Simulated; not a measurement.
## Capacitor dielectrics for dense memory

Screening note. A storage capacitor needs a fixed capacitance, and at a given film thickness the permittivity sets the area; how thin a film may be depends on its barriers, which grow with the gap.

The yardstick is sapphire. Film 5 nm, capacitance 5 fF, 0.5 V across it, a pillar 20 nm in diameter (0.0628 μm around).

Methods, by column: ε₀: LDA, linear response, mean over directions (which differ by under 30 %); gap: HSE06, on its own or a semilocal cell; the largest Born charge: LDA, a third of the trace, mean by element; E above lowest phase: r²SCAN, against the lowest phase of the formula computed here. Cells of the HSE06 gaps: its own cell for 4H-GaN, 4H-AlN, sapphire, LaAlO3, MgO; the r²SCAN cell for β-Si3N4, polar orthorhombic HfO2, La2O3.

Model: C/A = 8.854 ε₀/t; height = C/(C/A)/perimeter; equivalent oxide thickness = 3.9 t/ε₀; charge = (C/A) × V, with 1 fF·V/μm² = 0.1 μC/cm².

| crystal | ε₀ (static) | E_g (eV) | largest Born charge (e) | E above lowest phase (meV/atom) | capacitance (fF/μm²) | pillar height (μm) | EOT (nm) | charge (μC/cm²) |
|---|---|---|---|---|---|---|---|---|
| 4H-GaN | 10.1 | 3.10 | 2.6 | – | 17.89 | 4.5 | 1.93 | 0.89 |
| 4H-AlN | 8.44 | 5.31 | 2.6 | 13 | 14.95 | 5.3 | 2.31 | 0.75 |
| sapphire (α-Al2O3), reference | 10.0 | 8.16 | 3.0 | 0 | 17.71 | 4.5 | 1.95 | 0.89 |
| LaAlO3 (R-3c) | 25.7 | 5.46 | 4.4 | – | 45.51 | 1.7 | 0.76 | 2.3 |
| MgO (rock salt) | 9.76 | 6.56 | 2.0 | 0 | 17.28 | 4.6 | 2.00 | 0.86 |
| β-Si3N4 | 8.15 | 5.77 | 3.4 | 0 | 14.43 | 5.5 | 2.39 | 0.72 |
| polar orthorhombic HfO2 (Pca2₁) | 21.2 | 6.08 | 5.2 | 21 | 37.54 | 2.1 | 0.92 | 1.9 |
| La2O3 (P-3m1) | 24.3 | 5.29 | 4.1 | – | 43.03 | 1.9 | 0.80 | 2.2 |

Started from generated or typed cells, with no claim that the phase is known: 4H-GaN; 4H-AlN. Runs started from generated or typed cells of the structure named: sapphire (for some of its values); MgO; β-Si3N4 (for some of its values); polar orthorhombic HfO2 (for some of its values); La2O3. Over 15 meV/atom above the lowest phase of their formula at hand: polar orthorhombic HfO2 (21 meV/atom, r²SCAN). Spin–orbit coupling is left out unless named; in separate runs it moves the gap by polar orthorhombic HfO2 −0.05 eV (r²SCAN); it moves the gap of 4H-GaN, La2O3 by under 0.05 eV; no shift is given for LaAlO3.

The steps for LaAlO3:

1. C/A = 8.854 × 25.7/5 = 45.51 fF/μm²
2. pillar height: 5/45.51/0.0628 = 1.7 μm
3. EOT: 3.9 × 5/25.7 = 0.76 nm
4. charge: 0.1 × 45.51 × 0.5 = 2.3 μC/cm²

The steps for sapphire:

1. C/A = 8.854 × 10.0/5 = 17.71 fF/μm²
2. pillar height: 5/17.71/0.0628 = 4.5 μm
3. EOT: 3.9 × 5/10.0 = 1.95 nm
4. charge: 0.1 × 17.71 × 0.5 = 0.89 μC/cm²

By pillar height (lowest first): LaAlO3 (1.7 ± 0.23) ≈ La2O3 (1.9 ± 0.25) ≈ polar orthorhombic HfO2 (2.1 ± 0.28), 4H-GaN (4.5 ± 0.60) ≈ sapphire (4.5 ± 0.60) ≈ MgO (4.6 ± 0.62) ≈ 4H-AlN (5.3 ± 0.71) ≈ β-Si3N4 (5.5 ± 0.74). The ± follows from allowances picked for this note (ε₀ 12 %, 6 % for the model), carried to first order and added in quadrature; ≈ joins neighbours closer than their two ± added in quadrature. At the edge of that rule, so that a last digit could turn the call: sapphire and β-Si3N4. 3 of the 7 others clearly beat the reference on this figure.

The usual expectation is that ε₀ rises with the largest Born charge (anomalous Born charges, from d–p hybridisation, enter squared). These rows show that weakly (rank correlation 0.61 over 8 rows).

ε₀ near a polar instability depends steeply on volume, functional and temperature; interfacial dead layers lower it in films, and curvature is ignored. HSE06 gaps come from coarse meshes and special points. Where several phases of a formula are at hand, those over 0.1 eV/atom above the lowest were not drawn (by r²SCAN where it compared them, else by the largest value; a layered or molecular lowest phase counts only with a dispersion term); other phases could lie lower still. Crystals of Pb, Bi, Tl or Hg, those whose gap spin–orbit coupling moves by over 0.3 eV, and those of Te, I or Sb with no such test at hand were not drawn. Rows are perfect crystals in the structures named, stable or not; films, defects and interfaces will differ. The rows are a sample and no shortlist: familiar crystals first, some related and some not, whatever their agreement with measurement; tables with many equal figures were not kept. Limits of the draw: gap over 2.8 eV, ε₀ of 8 to 250, no mode under 5 cm⁻¹; for ε, a gap over 0.5 eV at its level, values under 300, no layered crystals; no unfamiliar magnets, and cubic perovskites only if shown or known to be stable. As a rule kept out of such tables: 4f compounds, open-shell compounds run without a Hubbard term, cells found unstable in the tests at hand, cells close to a higher symmetry, and runs set to a pressure or over 12 % in volume from the crystal's fullest run. A dash marks a value that is not given here.
